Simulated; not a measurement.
A run. Input:

Input:
```yaml
crystal:
  lattice:
    - [5.2288814421, 2.2268786814, 0.0]
    - [-5.2288814421, 2.2268786814, 0.0]
    - [-4.760275606, 0.0, 5.3158047985]
  atoms:
    - { symbol: Y, position: [0.5373303671, 0.4626696329, 0.2972743323] }
    - { symbol: Y, position: [0.4626696329, 0.5373303671, 0.7027256677] }
    - { symbol: Ga, position: [0.84233048, 0.15766952, 0.8948592732] }
    - { symbol: Ga, position: [0.15766952, 0.84233048, 0.1051407268] }
    - { symbol: Au, position: [0.1769488038, 0.8230511962, 0.7166541271] }
    - { symbol: Au, position: [0.8230511962, 0.1769488038, 0.2833458729] }
kpoints:
  mp_grid: { grid: [11, 11, 8] }
  band_path:
    path:
      - [[0.0, 0.0, 0.0], [0.3317050424, 0.3317050424, 0.0]]  # Γ-C
      - [[-0.3317050424, 0.6682949576, 0.0], [-0.5, 0.5, 0.0], [0.0, 0.0, 0.0], [-0.5, 0.5, 0.5], [-0.2518231448, 0.7481768552, 0.5]]  # C_2-Y_2-Γ-M_2-D
      - [[0.2518231448, 0.2518231448, 0.5], [0.0, 0.0, 0.5], [0.0, 0.0, 0.0]]  # D_2-A-Γ
      - [[0.0, 0.5, 0.5], [0.0, 0.0, 0.0], [0.0, 0.5, 0.0]]  # L_2-Γ-V_2
    npoints: 12
hamiltonian:
  xc: r2scan
  pseudopotentials: { kind: paw }
scf:
  n_extra_bands: 12
  convergence: { dr2_threshold: 0.0000000001 }
  occupations: { method: gaussian, width: 0.1 }
checkpoint: { write: metal.run }
output:
  forces: true
  stress: true
  eigenvalues: true
  cutoff_correction: 700 eV
  dos:
    e_range: [-15.0, 12.0]
    de: 0.05
    nscf_kmesh: { grid: [16, 16, 12] }
    projected: { site_lists: { cell: [Au, Ga, Y] } }
```

Output (shortened):

```
Pseudopotential: Y, paw, valence charge 11
Pseudopotential: Ga, paw, valence charge 13
Pseudopotential: Au, paw, valence charge 19
Functional definition: r2SCAN
Crystal: 6 atoms, lattice volume = 123.795 Å³
Basis set: ecut = 500 eV, 3157 PW (Γ), exchange–correlation on 180×180×216 points (64 copies of the dense FFT grid, shifted against one another)
Bands: 55, of which v1, the nominal top of the filled ones, is band 43 counted from 1 (42 counted from 0)
Symmetry: 4 space group operations
Space group: C2/m (ITA 12), of the structure as read, at distance tolerance 5.0e-5 Å
k-points: 270 of 968
SCF iter   1: F=—  HF=-41632.350768 eV  |F-HF|=—  |Δ(HF+E_count)|=         —  Δρ=1.12e-2  dr2=2.99e-1  dr2_τ=5.00e-2  ethr=1.77e-3  ⟨swp⟩=5.7  Hψ=50423  notcnv=0  defer=341
preconditioner: auto → Kerker (q_TF=auto, 2.568 Å⁻¹)
SCF iter   2: F=—  HF=-41632.394181 eV  |F-HF|=—  |Δ(HF+E_count)|=   4.34e-2  Δρ=4.81e-3  dr2=7.43e-2  dr2_τ=3.86e-3  ethr=3.48e-4  ⟨swp⟩=2.0  Hψ=26594  notcnv=0  defer=1216
SCF iter   3: F=—  HF=-41632.385935 eV  |F-HF|=—  |Δ(HF+E_count)|=   8.25e-3  Δρ=2.80e-3  dr2=1.90e-2  dr2_τ=5.10e-4  ethr=8.65e-5  ⟨swp⟩=2.9  Hψ=20694  notcnv=0  defer=1216
SCF iter   4: F=—  HF=-41632.384178 eV  |F-HF|=—  |Δ(HF+E_count)|=   1.76e-3  Δρ=1.03e-3  dr2=1.98e-3  dr2_τ=2.06e-4  ethr=2.21e-5  ⟨swp⟩=2.0  Hψ=20931  notcnv=0  defer=1216
SCF iter   5: F=—  HF=-41632.383910 eV  |F-HF|=—  |Δ(HF+E_count)|=   2.68e-4  Δρ=4.22e-4  dr2=2.46e-4  dr2_τ=9.35e-6  ethr=2.31e-6  ⟨swp⟩=2.0  Hψ=20932  notcnv=0  defer=1216
SCF iter   6: F=—  HF=-41632.384060 eV  |F-HF|=—  |Δ(HF+E_count)|=   1.51e-4  Δρ=1.06e-4  dr2=1.58e-5  dr2_τ=2.38e-7  ethr=2.86e-7  ⟨swp⟩=2.0  Hψ=25264  notcnv=0  defer=1216
SCF iter   7: F=—  HF=-41632.384069 eV  |F-HF|=—  |Δ(HF+E_count)|=   9.36e-6  Δρ=4.00e-5  dr2=3.23e-6  dr2_τ=4.61e-8  ethr=1.84e-8  ⟨swp⟩=3.0  Hψ=25932  notcnv=0  defer=1216
SCF iter   8: F=—  HF=-41632.383955 eV  |F-HF|=—  |Δ(HF+E_count)|=   1.14e-4  Δρ=1.12e-5  dr2=2.98e-7  dr2_τ=1.15e-8  ethr=3.76e-9  ⟨swp⟩=2.0  Hψ=23796  notcnv=0  defer=1216
SCF iter  12: F=-41632.383955 eV  HF=-41632.383955 eV  |F-HF|=2.91e-11  |Δ(HF+E_count)|=  1.89e-10  Δρ=1.05e-7  dr2=2.67e-11  dr2_τ=5.57e-13  ethr=1.00e-12  ⟨swp⟩=9.8  Hψ=61808  notcnv=0
SCF 1 converged in 12 iterations: F = -41632.383955 eV  dr2 = 2.67e-11
NSCF: frozen V_eff on 112 k-points
NSCF: frozen V_eff on 826 k-points
WARN: pass on a band path, mesh or list of k-points …
SCF converged after 12 iterations
Free energy (F): -41632.383955 eV
Harris-Foulkes:  -41632.383955 eV  (|F-HF|=2.91e-11)
Internal energy: -41632.373777 eV  (E = F + TS)
E sigma→0 (E₀):  -41632.378866 eV
Entropy (-TS):   -0.010178 eV (-1.696 meV/atom)
Estimated correction to a cutoff of 700 eV: -0.008366 eV
Fermi energy:    13.845709 eV
--- Per-component energies (eV) ---
  E_band       = -871.204229
  E_kinetic    = 2049.796644
  E_local      = -9458.096698  (includes V_loc(G=0)·N_el)
  E_nonlocal   = 1091.205575
  E_hartree    = 4121.612401
  E_xc         = -902.644409
  E_vxc        = -1186.829281  (∫ρ·V_xc dr)
  E_paw        = -29143.743903  (= ΣΔE_a)
  E_vpaw       = -1684.778497  (= ΣTr[D̂ρ^β])
  E_aug_tail   = 0.001371  (compensation charges beyond the density's cutoff)
  E_vtau       = 74.271823  (kinetic-family band-sum trace: ∫τ·v_τ [+ j·A + Jᵃ·Aᵃ] dr)
  E_ewald      = -9388.538066
  E_core_change = -1.966694  (= ΣΔE_core)
  E_smearing   = -0.010178  (= −TS)
  E_closure    = 0.000000  (closes the sum)
  Σ components = -41632.383955   (vs F -41632.383955, Δ=0.00e0)
  [band-id]    e_kinetic+e_local+e_nonlocal+2·e_hartree+e_vxc+e_vpaw+e_augmentation_tail+e_vtau = -871.204258   (vs E_band -871.204229, Δ=-2.90e-5)
--- Forces (eV/Å), atoms counted from 1 ---
  atom   1  Y     -0.00010843     0.00000000    -0.00011689
  atom   2  Y      0.00010843     0.00000000     0.00011689
  atom   3  Ga     0.00119073     0.00000000     0.00025989
  atom   4  Ga    -0.00119073     0.00000000    -0.00025989
  atom   5  Au    -0.00008767     0.00000000     0.00009057
  atom   6  Au     0.00008767     0.00000000    -0.00009057
  max |Σ_I F_I| component: 0.0 eV/Å
--- Stress (GPa, compression-positive) ---
       -0.001364       0.000000       0.001782
        0.000000       0.001173       0.000000
        0.001782       0.000000      -0.001242
  P = ⅓ Tr σ = -0.0005 GPa (-0.005 kbar)
--- Band table (eV; the first three rows and the last of 270) ---
  k-point 0: bands = ["-94.6083", "-94.6053", "-45.4499", "-45.4459", "-45.4433", "-45.3995", "-45.3645", "-45.3384", "-30.6117", "-30.5827", "-10.1201", "-9.9648", "-9.9198", "-9.8948", "-9.8867", "-9.8287", "-1.3180", "-1.2194", "-1.2108", "-1.1631", …
  k-point 1: bands = ["-94.6083", "-94.6053", "-45.4500", "-45.4459", "-45.4432", "-45.3995", "-45.3643", "-45.3386", "-30.6109", "-30.5834", "-10.1118", "-9.9657", "-9.9205", "-9.8952", "-9.8861", "-9.8380", "-1.3180", "-1.2186", "-1.2110", "-1.1632", …
  k-point 2: bands = ["-94.6083", "-94.6053", "-45.4502", "-45.4459", "-45.4430", "-45.3995", "-45.3638", "-45.3390", "-30.6088", "-30.5854", "-10.0887", "-9.9676", "-9.9240", "-9.8959", "-9.8848", "-9.8625", "-1.3179", "-1.2166", "-1.2116", "-1.1634", …
  k-point 269: bands = ["-94.6083", "-94.6053", "-45.4503", "-45.4460", "-45.4428", "-45.3996", "-45.3635", "-45.3393", "-30.6051", "-30.5880", "-10.1339", "-10.0053", "-9.9175", "-9.8969", "-9.8597", "-9.8305", "-1.3246", "-1.2253", "-1.2248", "-1.1717", …
```

Cost: around 13 core-minutes (rough) on shared cores.

The first step of the workflow began from a Materials Project structure, measured or hypothetical; the Crystallography Open Database copy checked does not list it. Whether it is the stable phase at ambient conditions was not checked. Symmetry was held in the r²SCAN relaxation; its stability against distortions is not shown here. The run is not spin-polarised. Scalar-relativistic: spin–orbit coupling is off unless named, which matters more the heavier the elements.

Potentials: the later of the program's two PAW sets.

The program is a plane-wave DFT code.
